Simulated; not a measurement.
## Hypothetical NbP (CsCl type), frozen-phonon scan

Relaxed hypothetical NbP (CsCl type):

```xyz
4
Lattice="6.2198 0.0000 0.0000 3.1099 3.1099 0.0000 3.1099 0.0000 3.1099" Properties=species:S:1:pos:R:3 pbc="T T T"
Nb     0.0000     0.0000     0.0000
Nb     3.1099     0.0000     0.0000
P      7.7748     1.5550     1.5550
P      4.6649     1.5550     1.5550
```

The atoms are displaced by Q × the pattern below (from a DFPT mode at R = (0.5, 0.5, 0.5), largest move 1; Q in Å), at fixed cell. It is one choice among 3 degenerate patterns. (q is in reciprocal vectors of the primitive cell; the cell shown is doubled to hold the pattern.)

```json
[
 {"atom": "P3", "x": "0.000", "y": "0.000", "z": "-1.000"},
 {"atom": "P4", "x": "0.000", "y": "0.000", "z": "1.000"}
]
```

Atoms not listed stay in place.

Level of theory: PBE (plane waves to 420 eV, PAW, scalar-relativistic). k mesh 15×15×15 (Γ-centred), Fermi-Dirac smearing 0.05 eV. The energy includes the smearing's −TS. Stress and pressure are positive under compression. With partly filled bands, energies and forces of such displacements shift with the k mesh and the smearing. NbP is run without spin polarisation. NbP was placed on the CsCl prototype; in this space group it isn't among the measured cells at hand, so it is a hypothetical phase, unless it forms under other conditions. NbP was relaxed with its symmetry unable to fall. ΔE is measured from the undisplaced structure.

```json
[
 {"Q (Å)": "-0.180", "ΔE (meV/cell)": "315", "P (GPa)": "2.6", "−dE/dQ from forces (eV/Å)": "3.434"},
 {"Q (Å)": "-0.150", "ΔE (meV/cell)": "220", "P (GPa)": "1.8", "−dE/dQ from forces (eV/Å)": "2.899"},
 {"Q (Å)": "-0.120", "ΔE (meV/cell)": "141", "P (GPa)": "1.2", "−dE/dQ from forces (eV/Å)": "2.336"},
 {"Q (Å)": "-0.090", "ΔE (meV/cell)": "80", "P (GPa)": "0.6", "−dE/dQ from forces (eV/Å)": "1.762"},
 {"Q (Å)": "-0.060", "ΔE (meV/cell)": "36", "P (GPa)": "0.3", "−dE/dQ from forces (eV/Å)": "1.182"},
 {"Q (Å)": "-0.030", "ΔE (meV/cell)": "9", "P (GPa)": "0.1", "−dE/dQ from forces (eV/Å)": "0.593"},
 {"Q (Å)": "0.000", "ΔE (meV/cell)": "0", "P (GPa)": "0.0", "−dE/dQ from forces (eV/Å)": "0.000"},
 {"Q (Å)": "0.030", "ΔE (meV/cell)": "9", "P (GPa)": "0.1", "−dE/dQ from forces (eV/Å)": "-0.593"},
 {"Q (Å)": "0.060", "ΔE (meV/cell)": "36", "P (GPa)": "0.3", "−dE/dQ from forces (eV/Å)": "-1.182"},
 {"Q (Å)": "0.090", "ΔE (meV/cell)": "80", "P (GPa)": "0.6", "−dE/dQ from forces (eV/Å)": "-1.762"},
 {"Q (Å)": "0.120", "ΔE (meV/cell)": "141", "P (GPa)": "1.2", "−dE/dQ from forces (eV/Å)": "-2.336"},
 {"Q (Å)": "0.150", "ΔE (meV/cell)": "220", "P (GPa)": "1.8", "−dE/dQ from forces (eV/Å)": "-2.899"},
 {"Q (Å)": "0.180", "ΔE (meV/cell)": "315", "P (GPa)": "2.6", "−dE/dQ from forces (eV/Å)": "-3.434"}
]
```

What the scan shows:

* **Energy at Q = 0.180 Å**: 315 meV/cell
* **Space group of the distorted cell**: I4/mmm (No. 139), lowered from Pm-3m
* **Symmetry of the curve**: even: the same for both signs
* **Shape of the curve**: a single well with its minimum at or next to zero displacement
* **Harmonic wavenumber from the curvature (finite differences)**: 295 cm⁻¹
* **Wavenumber by perturbation theory (DFPT, on another k mesh)**: 291 cm⁻¹

(For displaced atoms, the force is minus the slope of the energy, and its curvature is a force constant, which sets phonon frequencies.)
